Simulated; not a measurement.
Fe₃C:
```
Fe3C
1.0
    4.57094     0.00000     0.00000
   -2.28547     3.95855     0.00000
    0.00000     0.00000     4.24120
Fe C
6 2
Direct
  0.00000   0.68041   0.50000
  0.31959   0.00000   0.00000
  0.31959   0.31959   0.50000
  0.00000   0.31959   0.00000
  0.68041   0.00000   0.50000
  0.68041   0.68041   0.00000
  0.66667   0.33333   0.75000
  0.33333   0.66667   0.25000
```
The run is spin-polarised; directions of the spins, atom by atom: ↑ ↑ ↑ ↑ ↑ ↑ 0 0.

Relaxed with PBEsol. Special points in fractions of this cell's reciprocal vectors: Γ (0.000, 0.000, 0.000); M (0.500, 0.000, 0.000); K (0.333, 0.333, 0.000); A (0.000, 0.000, 0.500); L (0.500, 0.000, 0.500); H (0.333, 0.333, 0.500).

### Question
List the band energies nearest the Fermi level at these points for PBEsol in a plane-wave PAW code.

### Answer
In eV from the Fermi level; about four levels below and three above (degenerate sets whole), none deeper than 8.9 eV; points with the same levels are listed once.

```tsv
k	below	above
Γ ↑	-1.04 -0.90 -0.68 -0.68	0.45 0.45 1.75
M ↑	-0.88 -0.85 -0.63 -0.55	0.21 0.55 0.72
K ↑	-0.87 -0.67 -0.67 -0.65	1.16 1.25 1.25
A ↑	-0.98 -0.98 -0.95 -0.95	0.24 0.24 2.28 2.28
L ↑	-0.50 -0.50 -0.30 -0.30	2.66 2.66 4.52 4.52
H ↑	-0.55 -0.55 -0.26 -0.26	3.21 3.21 4.59 4.59
Γ ↓	-0.73 -0.73 -0.20 -0.20	0.19 0.19 0.81
M ↓	-1.42 -0.81 -0.80 -0.72	0.04 0.05 0.19
K ↓	-1.53 -0.82 -0.75 -0.75	0.40 0.40 0.43
A ↓	-1.32 -1.32 -0.95 -0.95	0.09 0.09 0.62 0.62
L ↓	-0.27 -0.27 -0.12 -0.12	0.33 0.33 0.85 0.85
H ↓	-0.34 -0.34 -0.03 -0.03	0.60 0.60 0.64 0.64
```

Space group P6_322. The workflow started from a Materials Project entry (that database holds measured and hypothetical structures alike); the Crystallography Open Database copy checked does not list it. COD files the formula under space group No. 62. Whether it is the stable phase at ambient conditions was not checked. The PBEsol relaxation kept the symmetry of its start; its stability against distortions is not shown here. Magnetic state: ferromagnetic, chosen from 4 collinear starts compared on coarse meshes (ties went to the first, and starts can fall back to one state), not a proven ground state.

Potentials: the earlier of the program's two PAW sets. The files were generated under PBE; for other functionals the program regenerates the frozen cores, and for LDA and PBEsol the local potential too.
